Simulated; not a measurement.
A geometry of AlFe away from equilibrium: the start of the relaxation of a relaxed AlFe cell, doubled along one cell vector, shaken by Gaussian noise of σ = 0.08 Å a coordinate. Level of theory: PBEsol (plane waves to 420 eV, PAW, scalar-relativistic). Γ-centred k-mesh 11×6×6 on the run's cell (coarser than for final values), Fermi–Dirac smearing 0.05 eV.

```xyz
8
Lattice="2.9559 0.0000 0.0000 0.0000 5.9118 0.0000 0.0000 0.0000 5.6753" Properties=species:S:1:pos:R:3:forces:R:3 pbc="T T T" free_energy=-19894.457 pressure_GPa=1.9
Al     1.4928     0.1527     3.6783    0.2391   -1.4646    1.6854
Al     1.4942     3.0447     3.7187   -0.2467   -0.8716    0.4886
Al     0.1967     1.3508     2.0208   -1.9792    2.1581   -0.3838
Al    -0.1577     4.5429     2.0451    1.2417   -0.9401   -0.2264
Fe     1.4143     0.0010     0.7495    0.9631   -0.6884   -0.8667
Fe     1.5037     2.9755     0.7952   -0.1989   -0.2616   -0.5120
Fe     0.0349     1.3637     5.1134   -0.3032    1.4945   -0.1665
Fe    -0.0393     4.3973     5.0873    0.2841    0.5737   -0.0186
```

Positions in Å, forces in eV/Å, free energy of the cell in eV (comparable only within this code, potentials and settings). Largest force: 2.95 eV/Å, on Al3 (atoms numbered as listed); the geometry lies 0.11 eV/atom above the end of its relaxation.

Spin-polarised start, with parallel moments on Fe.

Spin state reached: ferromagnetic (net 0.84 μB/atom), from parallel starting moments; other spin orders were not run from this start.

The end of the path is a generated cell of AlFe: the first start was made by placing the elements on the sites of a structure type, and the end was not matched to a known phase here, so it may be hypothetical. Known forms of AlFe include space group No. 221.
